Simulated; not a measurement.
YbSi2Rh2:
```cif
data_Rh4Si4Yb2
_chemical_formula_sum 'Yb2 Si4 Rh4'
_space_group_name_H-M_alt 'I4/mmm'
_space_group_IT_number 139
_space_group_name_Hall '-I 4 2'
_cell_length_a 4.01301
_cell_length_b 4.01301
_cell_length_c 9.90602
_cell_angle_alpha 90.000
_cell_angle_beta 90.000
_cell_angle_gamma 90.000
loop_
_atom_site_label
_atom_site_type_symbol
_atom_site_symmetry_multiplicity
_atom_site_Wyckoff_symbol
_atom_site_fract_x
_atom_site_fract_y
_atom_site_fract_z
_atom_site_occupancy
Yb1 Yb 2 a 0.00000 0.00000 0.00000 1
Si1 Si 4 e 0.00000 0.00000 0.37679 1
Rh1 Rh 4 d 0.00000 0.50000 0.25000 1
```
(The calculation used a cell of 5 atoms; values per cell refer to that cell.)

Relaxed with PBEsol.

Which orbitals make up the states near the Fermi level in PBEsol in a plane-wave PAW code?

Within 0.5 eV of the Fermi level: Yb 4f 87 %, Rh 4d 5 %. Projections are on Löwdin-orthogonalised atomic valence shells; empty p or d shells of many metals are not among them.

Tabulate the density of states.

States/eV per cell of 5 atoms, in 0.25 eV bins, energy from the Fermi level.

```tsv
E (eV)	total	Rh 4d	Yb 4f	Si 3p
-7.85	2.29	0.62	0.01	0.25
-7.60	1.42	0.40	0.01	0.15
-7.35	0.60	0.19	0.00	0.06
-7.10	0.00	0.00	0.00	0.00
-6.85	0.00	0.00	0.00	0.00
-6.60	0.00	0.00	0.00	0.00
-6.35	0.09	0.04	0.00	0.03
-6.10	0.80	0.40	0.00	0.29
-5.85	2.16	0.96	0.00	0.81
-5.60	3.88	1.56	0.01	1.47
-5.35	3.08	1.47	0.01	1.06
-5.10	3.34	1.89	0.01	1.03
-4.85	3.68	2.40	0.01	0.97
-4.60	3.87	2.63	0.01	0.94
-4.35	4.09	2.66	0.01	1.08
-4.10	5.02	3.46	0.02	1.02
-3.85	8.80	6.20	0.04	1.53
-3.60	7.13	4.94	0.03	1.38
-3.35	4.02	2.72	0.02	0.78
-3.10	5.88	4.22	0.03	0.99
-2.85	4.31	3.10	0.04	0.74
-2.60	6.08	4.66	0.06	0.80
-2.35	6.82	5.50	0.09	0.72
-2.10	4.96	3.98	0.07	0.54
-1.85	5.04	4.17	0.08	0.46
-1.60	2.55	1.68	0.06	0.49
-1.35	1.90	1.25	0.05	0.35
-1.10	3.25	1.42	0.16	0.68
-0.85	2.66	0.92	0.41	0.58
-0.60	3.55	0.66	1.69	0.52
-0.35	49.99	0.80	48.22	0.40
-0.10	5.26	0.61	3.65	0.43
0.15	2.26	0.63	0.54	0.43
0.40	2.81	1.06	0.24	0.67
0.65	2.21	0.99	0.10	0.57
0.90	3.47	1.53	0.07	0.85
1.15	2.73	1.16	0.05	0.65
1.40	1.94	0.66	0.03	0.50
1.65	1.61	0.48	0.02	0.44
1.90	1.51	0.39	0.02	0.42
2.15	1.40	0.32	0.01	0.39
2.40	1.00	0.22	0.01	0.27
2.65	1.11	0.20	0.01	0.27
2.90	1.34	0.20	0.01	0.28
3.15	1.03	0.13	0.01	0.22
3.40	2.35	0.30	0.01	0.47
3.65	2.35	0.26	0.01	0.56
3.90	1.83	0.17	0.01	0.40
4.15	2.25	0.17	0.00	0.33
4.40	3.36	0.23	0.00	0.41
4.65	3.50	0.24	0.00	0.47
```

The workflow started from a Materials Project entry (that database holds measured and hypothetical structures alike); the Crystallography Open Database copy checked does not list it. Its standing as an ambient phase is unchecked. Symmetry was held in the PBEsol relaxation; of distortions, only those at the zone centre were tested. No spin polarisation was allowed. The 4f shell is in the valence. No Hubbard U is applied. Spin–orbit coupling is left out wherever it is not named.

Potentials: the later of the program's two PAW sets.
